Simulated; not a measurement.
**Notes on ThTi₂O₆**

```xyz
9
Lattice="0.0000 3.7937 0.0000 4.8697 -1.8969 0.0000 -1.5060 1.8969 -6.1136" Properties=species:S:1:pos:R:3 pbc="T T T"
Th    0.0000    0.0000    0.0000
Ti    0.3177    3.7937   -3.6999
Ti    3.0460    0.0000   -2.4136
O     2.1094    3.7937   -4.1878
O     1.2544    0.0000   -1.9258
O    -0.3345    3.7937   -5.4105
O     3.6982    0.0000   -0.7031
O    -0.1288    1.8969   -3.6070
O     3.4926    1.8969   -2.5066
```

Method: r2SCAN, no spin polarisation; PAW, plane waves to 500 eV, 5×5×5 Γ-centred mesh, fermi-dirac occupations (width 0.0391 eV), atoms fixed.

Band edges: Within 0.7 eV of the edges, the states project mainly on O p (90 %) below the gap and on Ti d (86 %) above it.
Electronic structure: The gap is 3.71 eV, indirect (the least direct gap found is 3.88 eV). A semilocal functional usually gives too small a gap.
Stress: The pressure is 6.2 GPa (compression positive), so with the atoms held at these fractions the cell would first expand; the forces are large, so a full relaxation may end otherwise. The principal stresses 4.4, 5.4, 8.8 GPa differ, so its shape would change too.
Formation energy: -3.61 eV an atom against the elements' usual phases (free molecules for gases, crystals otherwise, with no correction for O₂ or N₂), so it is bound against them; other compounds may still compete. Relaxing would lower it.
Contacts: Ti–O at 1.83 Å: least valence density 0.99 e/Å³ and ELF 0.24 there. Th–O at 2.30 Å: least valence density 0.58 e/Å³ and ELF 0.27 there. Both are smooth PAW fields, read partly inside the augmentation spheres.
Forces: The largest is on O6 (and as large on other atoms): 1.05 eV/Å, components (-0.36, 0.00, -0.98). It makes 179° with the line to a nearest neighbour, Ti2 at 1.83 Å, pointing away from it.

Origin: a database entry at a rescaled volume. Caveats: no spin-orbit coupling, which can shift this gap by tenths of an eV.

Run time: the run behind this (9 atoms in its input) took 39 s of wall time on one thread (processor not recorded). The program was a development build.
